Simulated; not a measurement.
# Property card for HfSiO₄

HfSiO4:
```
HfSiO4
1.0
   -3.32327     3.32327     3.00736
    3.32327    -3.32327     3.00736
    3.32327     3.32327    -3.00736
Hf Si O
2 2 8
Cartesian
  0.00000   0.00000   0.00000
  0.00000   3.32327   1.50368
  3.32327   0.00000   1.50368
  0.00000   0.00000   3.00736
  3.32327   2.09911  -1.08921
  4.54743   0.00000   0.41447
  0.00000   1.22416   1.91815
  2.09911   0.00000   0.41447
  3.32327   1.22416   2.59288
  1.22416   0.00000   4.09656
  3.32327  -1.22416   2.59288
  2.09911   3.32327   1.08921
```

Space group I4_1/amd (No. 141); conventional cell a = b = 6.6465 Å, c = 6.0147 Å, α = β = γ = 90.00°.

Method: PBE (plane waves, PAW). Structure relaxed to zero pressure with the same functional. Other levels are named where they apply.

**Cell and energy**

- Volume per atom = 11.07 Å³
- Density = 6.76 g/cm³
- Formation energy from the elements (no fitted shifts) = -3.12 eV/atom

**Electronic structure**

* **Band gap**: 5.31 eV (indirect)
* **Valence-band maximum**: on the Γ–Z line, 14 % of the way from Γ
* **Conduction-band minimum**: off the standard path, at k = (0.229, 0.229, 0.208) in fractions of the reciprocal vectors
* **Smallest direct gap on the standard path**: 5.64 eV

The PBE relaxation kept the symmetry of its start. The run is not spin-polarised. The references are the lowest solids computed at this level, not always the standard phases (solids in place of the gases). Scalar-relativistic: spin–orbit coupling is off unless named, which matters more the heavier the elements.

Potentials: the earlier of the program's two PAW sets.
